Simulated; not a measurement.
A surface is cut from this relaxed crystal of RaSe:

```cif
data_structure
_symmetry_space_group_name_H-M 'P 1'
_symmetry_Int_Tables_number 1
_cell_length_a 4.8492
_cell_length_b 4.8492
_cell_length_c 4.8492
_cell_angle_alpha 60.000
_cell_angle_beta 60.000
_cell_angle_gamma 60.000
_cell_volume 80.63
loop_
_atom_site_label
_atom_site_type_symbol
_atom_site_fract_x
_atom_site_fract_y
_atom_site_fract_z
_atom_site_occupancy
Ra1 Ra 0.50000 0.50000 0.50000 1
Se1 Se 0.00000 0.00000 0.00000 1
```

Miller indices refer to the conventional cell of Fm-3m (No. 225), a = 6.858 Å, b = 6.858 Å, c = 6.858 Å, α = 90.00°, β = 90.00°, γ = 90.00°. The bulk's gap is 2.25 eV.

The (100) slab of 3 planes, 6.9 Å thick with 15 Å of vacuum as cut; outer planes RaSe (top) and RaSe (bottom).

These are results of DFT PBE, scalar-relativistic, plane waves, PAW, not measurements. Plane waves to 600 eV, a k mesh through Γ of 6×6×1 on the computed 6-atom cell and Gaussian smearing (0.05 eV); no spin polarisation. A dipole correction removes the field between periodic images along c.

With the atoms at the bulk's places:

```yaml
Surface_energy_mean_of_both_faces: 0.27 J/m²
Gap_of_the_slab_on_the_mesh: 2.18 eV
```

(1) What changes when all atoms relax?

Slabs this thin can still miss converged surface energies by a few hundredths of a J/m² and work functions by about a tenth of an eV.

Spin-orbit coupling is left out, which matters for the bands of heavy elements. The rocksalt structure is a prototype's; whether RaSe takes it wasn't checked.

Answers

(1) The energy falls by 0.005 J/m² a face, and the largest move is 0.07 Å.

For the relaxed slab, the surface energy (mean of both faces) is 0.27 J/m² and the gap of the slab on the mesh is 2.21 eV.

```tsv
plane (bottom to top)	atoms	spacing to next, bulk (Å)	relaxed (Å)	change (%)	rumpling (Å)
1	RaSe	3.429	3.375	-1.6	0.035
2	RaSe	3.429	3.375	-1.6	0.000
3	RaSe				0.035
```

Worked out: the slab's 6 atoms lie 0.784 eV above the same atoms in the bulk. Shared over two faces of 23.51 Å² this is 16.7 meV/Å², and 1 eV/Å² is 16.02 J/m², which gives 0.27 J/m². The cut crosses 2 bonds a cell (neighbours within 10 % of the shortest distances), so each costs 0.39 eV on this count. The top plane, flat in the bulk, buckles with Se 0.03 Å above Ra: the anion outward, the common sense of rumpling on ionic faces.

Wall times, where recorded: PBE single point (4 runs, 2 to 6 atoms), 1.9 to 48 s each; PBE relaxation (6 atoms), 1.8 min. They ran on 2 threads of Arm Neoverse V1. Launch command: `dft run input.yaml --threads 2 --pin off --max-ram 5632MiB --backend cpu --events-out ev --progress --plain --runs-dir out`. This isn't a like-for-like benchmark. The hosts were shared with other jobs. The program was a development build.
